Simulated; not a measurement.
**Question.** Each is relaxed and computed with PBE (plane waves, PAW). Which is the only metal?
A. SrCdSiS4, Ama2 (Pearson symbol oS28)
B. SiC, wurtzite
C. ZrSi, rock salt
D. SrZrO3, R3c (Sr on 6a, Zr on 6a, O on 18b)

**Answer.** C, ZrSi, rock salt. ZrSi: metal; SiC: gap 2.31 eV (indirect); SrCdSiS4: gap 2.70 eV (indirect); SrZrO3: gap 3.73 eV (indirect). Constructed cells (a structure type filled with these elements, in neither database checked): ZrSi, rock salt. Typed or built starts, not in the databases checked: SrZrO3, R3c (Sr on 6a, Zr on 6a, O on 18b). Standing as an ambient phase not checked: SrCdSiS4, Ama2 (Pearson symbol oS28). All cells were relaxed under the symmetry of their starts (and spin orders); stability against distortions was not tested throughout. Rows with no word on spin ran without spin polarisation. Scalar-relativistic: spin–orbit coupling is off unless named, which matters more the heavier the elements.

Potentials: the later of the program's two PAW sets.
